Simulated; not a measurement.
The relaxed structure here is a generated cell of CdIn2O4: the first start was made by a random draw of sites in a space group, and the end was not matched to a known phase here, so it may be hypothetical.

A relaxed structure of CdIn$_{2}$O$_{4}$. Calculation: r2SCAN (plane waves to 500 eV, PAW, scalar-relativistic).

```xyz
7
Lattice="-2.5951 2.5951 4.3134 2.5951 -2.5951 4.3134 2.5951 2.5951 -4.3134" Properties=species:S:1:pos:R:3 pbc="T T T"
Cd     0.0000     0.0000     0.0000
In     0.0000     2.5951     2.1567
In     2.5951     0.0000     2.1567
O      0.7654     2.5951     0.0000
O      1.8296     0.0000     4.3134
O      2.5951     0.7654     0.0000
O      0.0000     1.8296     4.3134
```

Question: Determine the symmetry and give the standard cell with its independent sites.

Answer: Space group I4/mmm (No. 139); a = b = 5.1902 Å, c = 8.6269 Å, α = β = γ = 90.00°

```csv
atom,site,symmetry,x,y,z
Cd,2a,4/mmm,0.0000,0.0000,0.0000
In,4d,-4m2,0.0000,0.5000,0.2500
O,8j,m2m.,0.1475,0.5000,0.0000
```

Question: Give the shortest distances between elements (the closest pairs, up to four, under 3.6 Å).

Answer: O–O 1.53 Å; In–O 2.29 Å; Cd–O 2.71 Å; Cd–In 3.37 Å.

```yaml
volume_per_atom: 16.60 Å³
band_gap: zero (metallic)
Density of states at the Fermi level: about 0.35 states/eV/atom (0.05 eV Fermi–Dirac broadening, 13×13×13 k-mesh)
```

No spin polarisation in the result.

The run could not lose the symmetry of its start, so the end can be a saddle point.
